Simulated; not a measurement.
Ba₂Ti₂N₃F₃ in space group P-4m2 (No. 115; Pearson symbol tP10) under volume change, DFT-PBE with PAW potentials, shape and atoms relaxed at each volume.

| V (Å³/atom) | E − E(relaxed) (meV/atom) | P (GPa) | gap on the k-mesh (eV) |
|---|---|---|---|
| 12.873 | 48.0 | 13.30 | 1.40 |
| 13.298 | 19.9 | 8.03 | 1.40 |
| 13.722 | 4.7 | 3.64 | 1.39 |
| 14.147 | 0.0 | -0.01 | 1.39 |
| 14.571 | 4.1 | -3.00 | 1.38 |
| 14.995 | 15.4 | -5.41 | 1.34 |
| 15.420 | 32.3 | -7.29 | 1.31 |

Question: What does a third-order Birch–Murnaghan fit give for V₀, B₀ and B′?

Answer: V₀ = 14.15 Å³/atom, B₀ = 109 GPa, B′ = 5.6.

Question: Read from the table, does the gap respond to compression and expansion alike?

Answer: No. Under compression it hardly changes (1.39 eV at the relaxed volume, 1.40 eV at 13.30 GPa), while under expansion it falls to 1.31 eV at -7.29 GPa. One linear pressure coefficient doesn't describe the whole range (for the gap sampled on this mesh).

The start of the workflow was typed in or built on a structure type; neither database checked (COD, Materials Project) lists it. Its standing as an ambient phase is unchecked. The cell was relaxed with PBE under the symmetry of its start; its stability against distortions is not shown here. The workflow began spin-polarised and lost its moments. Spin–orbit coupling is left out wherever it is not named.

Potentials: the earlier of the program's two PAW sets.
